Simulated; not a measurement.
## From formation energies to a reaction energy: Zr2TiB2

Theory: DFT PBE, scalar-relativistic, plane waves, PAW. Settings: cutoff 420 eV, Γ-centred meshes spaced at most about 0.3 Å⁻¹, and about 0.25 Å⁻¹ or finer for metals (2π included), Gaussian smearing. No spin polarisation.

Energies over the elements count from the elements' standard structures at the same level, with no fitted energy shifts.

All energies are static (0 K, no zero-point motion).

A trial structure of Zr2TiB2 (reached from: Sm2SO2 type (P-3m1); relaxed: space group P-3m1 (No. 164), a = 4.123 Å, c = 5.124 Å) has a formation energy of -0.221 eV/atom. At its composition the lowest mixture among the elements and 11 reference phases computed alike (others may be missing) consists of these:

```
        phase             source  ΔE_f (eV/atom)
   Zr (solid)            element          -0.001
 Ti3B4 (Immm)  Materials Project          -0.942
ZrB2 (P6/mmm)  Materials Project          -1.019
```

The lowest database cell of Zr (-0.001) lies slightly below the reference, hence the non-zero entry.

Task: Write the balanced decomposition and find its energy per atom, per formula unit and per mole of formula units.

Result: Balancing Zr, Ti and B gives 3 Zr2TiB2 → 5 Zr + Ti3B4 + ZrB2. The left side holds 15 atoms, and the products take 5/15 (Zr), 7/15 (Ti3B4) and 3/15 (ZrB2) of them. The mixture therefore lies at 5/15 × (-0.001) + 7/15 × (-0.942) + 3/15 × (-1.019) = -0.644 eV/atom. The reaction energy is -0.644 − (-0.221) = -0.423 eV/atom. Times 5 atoms that is -2.115 eV per Zr2TiB2, and times 96.485 it is -204 kJ per mole of Zr2TiB2. Decomposition is downhill, so the trial structure is unstable against this mixture.
